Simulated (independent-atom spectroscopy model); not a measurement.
Calculated: specular X-ray reflectivity by Parratt recursion with Névot-Croce roughness and Henke factors; no beam divergence or background; θ is the grazing angle of incidence, not 2θ. Photon energy 8047.8 eV (λ = 1.5406 Å).

Question: A film of Pd lies on Al₂O₃ (density 3.95 g/cm³, roughness 0.16 nm). What thickness, density and surface roughness give this curve?

(θ (°), log₁₀ R): (0.100, -0.02), (0.150, -0.03), (0.200, -0.04), (0.250, -0.05), (0.300, -0.06), (0.350, -0.09), (0.400, -0.13), (0.450, -0.23), (0.500, -0.58), (0.550, -1.46), (0.600, -1.17), (0.650, -1.22), (0.700, -1.71), (0.750, -2.52), (0.800, -2.01), (0.850, -1.83), (0.900, -2.00), (0.950, -2.54), (1.000, -3.31), (1.050, -2.63), (1.100, -2.39), (1.150, -2.48), (1.200, -2.89), (1.250, -3.89), (1.300, -3.36), (1.350, -2.92), (1.400, -2.87), (1.450, -3.11), (1.500, -3.78), (1.550, -4.48), (1.600, -3.52), (1.650, -3.27), (1.700, -3.33), (1.750, -3.70), (1.800, -4.85), (1.850, -4.38), (1.900, -3.76), (1.950, -3.63), (2.000, -3.78), (2.050, -4.29), (2.100, -6.83), (2.150, -4.43), (2.200, -4.02), (2.250, -3.98), (2.300, -4.21), (2.350, -4.87), (2.400, -5.57), (2.450, -4.58), (2.500, -4.30), (2.550, -4.32)

Answer: The curve was made with thickness 15.1 nm, density 11.87 g/cm³ and roughness 0.41 nm. In a fit the fringe spacing fixes the thickness, the fringe contrast, and the critical angle where the film's is the higher one, the density, and the decay at high angle the roughness. Three successive clear minima on this grid, from 1.8° to 2.4°, give λ/(2Δsin θ) ≈ 15 nm without a refraction correction.
